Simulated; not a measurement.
Mg2Si (antifluorite type, space group Fm-3m)

```yaml
crystal:
  lattice:
    - [0.00000, 6.36484, 6.36484]
    - [3.18242, 3.18242, 6.36484]
    - [3.18242, 3.18242, 0.00000]
  atoms:
    - { symbol: Si, position: [0.00000, 0.00000, 0.00000] }
    - { symbol: Si, position: [0.50000, 0.00000, 0.00000] }
    - { symbol: Mg, position: [0.00000, 0.25000, 0.25000] }
    - { symbol: Mg, position: [0.50000, 0.25000, 0.25000] }
    - { symbol: Mg, position: [0.00000, 0.75000, 0.75000] }
    - { symbol: Mg, position: [0.50000, 0.75000, 0.75000] }
```

The atoms are displaced by Q × the pattern below (from a DFPT mode at X = (0.5, 0.5, 0.0), largest move 1; Q in Å), at fixed cell. (q is in reciprocal vectors of the primitive cell; the cell shown is doubled to hold the pattern.)

| atom | x | y | z |
|---|---|---|---|
| Mg3 | 0.000 | 0.000 | -1.000 |
| Mg4 | 0.000 | 0.000 | 1.000 |
| Mg5 | 0.000 | 0.000 | 1.000 |
| Mg6 | 0.000 | 0.000 | -1.000 |

Atoms not listed stay in place.

Level of theory: PBE (plane waves to 420 eV, PAW, scalar-relativistic). k mesh 9×9×9 (Γ-centred), Fermi-Dirac smearing 0.05 eV. As the smearing reaches across the gap at some points, energies and forces of such displacements shift with the k mesh and the smearing. Mg2Si was relaxed with its symmetry unable to fall.

At one point of the scan the forces (eV/Å) are:

| atom | Fx | Fy | Fz |
|---|---|---|---|
| Si1 | 0.000 | 0.000 | 0.000 |
| Si2 | 0.000 | 0.000 | 0.000 |
| Mg3 | 0.000 | 0.000 | -0.484 |
| Mg4 | 0.000 | 0.000 | 0.484 |
| Mg5 | 0.000 | 0.000 | 0.484 |
| Mg6 | 0.000 | 0.000 | -0.484 |

**Question.** Which point is it?
A. Q = -0.033 Å
B. Q = -0.067 Å
C. Q = -0.083 Å
D. Q = -0.050 Å

**Answer.** D, Q = -0.050 Å

(For displaced atoms, the force is minus the slope of the energy, and its curvature is a force constant, which sets phonon frequencies.)
